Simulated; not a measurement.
## Property card for two-dimensional Y$_{2}$CF$_{2}$

Y₂CF₂:
```
CELL_PARAMETERS angstrom
      3.57388     0.00000     0.00000
     -1.78694     3.09507     0.00000
      0.00000     0.00000    36.00000
ATOMIC_POSITIONS crystal
  F  0.33333 0.66667 0.42934
  Y  0.66667 0.33333 0.46188
  C  0.00000 0.00000 0.50000
  Y  0.33333 0.66667 0.53812
  F  0.66667 0.33333 0.57066
```
Free-standing layer in the xy plane with vacuum along z and no interaction between images.

Method: PBE (plane waves, PAW). Lattice and atoms are relaxed at this level; other levels are named.

Structure:

```
Item                                         Value
-------------------------------------  -----------
In-plane lattice                       a = 3.574 Å
Distance between the outermost nuclei       5.09 Å
```

Electronic structure:

```
Quantity                                                                                       Result
--------------------------------------------------------------------  -------------------------------
Band gap                                                                           1.14 eV (indirect)
Valence-band maximum                                                                             at Γ
Conduction-band minimum                                                                          at M
Ionisation potential (Kohn–Sham)                                                              4.27 eV
Electron affinity (Kohn–Sham)                                                                 3.13 eV
Electron effective mass, in the valley at M                            0.26 along x, 1.2 along y (mₑ)
Hole effective mass, in the valley at Γ                               band 1: 3.8 mₑ; band 2: 0.45 mₑ
Electron effective mass with spin–orbit coupling, in the valley at M   0.26 along x, 1.2 along y (mₑ)
Hole effective mass with spin–orbit coupling, in the valley at Γ                              0.87 mₑ
Gap with spin–orbit coupling                                                                  1.14 eV
```

Space group P-3m1 (M2XT2 MXene (fcc sites)-type). The layer was typed in or built on a layer type; whether it exists free-standing was not checked. The PBE relaxation kept the symmetry of its start; whether a distortion lowers the energy is not shown. The run is not spin-polarised. Spin–orbit coupling is left out wherever it is not named.

Potentials: the later of the program's two PAW sets.
